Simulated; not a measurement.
A: Cd (hcp, Mg type), a = 2.962 Å, b = 2.962 Å, c = 5.798 Å, α = 90.00°, β = 90.00°, γ = 120.00°
B: LaReN$_{3}$ (space group R-3c), a = 5.5810 Å, b = 5.5810 Å, c = 13.6149 Å, α = 90.00°, β = 90.00°, γ = 120.00°
C: Re (hcp, Mg type), a = b = 2.7579 Å, c = 4.4628 Å, α = β = 90.00°, γ = 120.00°

Scan: energy against volume (even scaling of the relaxed cell, symmetry kept). All come from one method, each on a k mesh of its own. All were relaxed with their symmetry unable to fall. LaReN3 is run without spin polarisation. Re is run without spin polarisation. Spin-orbit coupling is left out. This structure of LaReN3 comes from the Materials Project and wasn't matched to a measured cell, so whether it has been observed is unchecked.

### Question
Order them by bulk modulus at fixed cell shape (fitted) (highest first) at the level r2SCAN (plane waves to 500 eV, PAW, scalar-relativistic).

### Answer
C (387 GPa), B (270 GPa), A (57.3 GPa)

(Under strain, the slope of the energy per volume gives the stress and its curvature an elastic modulus.)
